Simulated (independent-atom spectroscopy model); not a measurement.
Angle-resolved photoemission from 0.42 nm TiSi₂ on GaAs

Simulated: angle-resolved photoelectron peak ratio of a uniform film on a substrate, with effective attenuation lengths from TPP-2M inelastic mean free paths (nominal band gaps) corrected for elastic scattering by the single-scattering albedo, Dirac-Hartree-Slater cross sections, magic-angle geometry in the dipole approximation. Angles are from the surface normal. Film TiSi₂ (3.76 g/cm³) on GaAs (5.32 g/cm³), photon energy 1486.7 eV, peaks Ti 2p3/2 (film) and Ga 2p3/2 (substrate).

Attenuation lengths: 1.89 nm for the film peak in the film, 0.806 nm for the substrate peak in the film and 0.826 nm in the substrate.

The ratio is R = R∞·[1 − exp(−d/(L_f cos θ))]/exp(−d/(L_s cos θ)), with L_f and L_s the first two lengths and R∞ = 0.5380 the ratio of the bulk signals, which holds the third.

| emission angle (°) | film/substrate ratio |
| --- | --- |
| 0 | 0.180 |
| 10 | 0.184 |
| 20 | 0.197 |
| 30 | 0.222 |
| 40 | 0.267 |
| 45 | 0.303 |
| 50 | 0.353 |
| 55 | 0.428 |
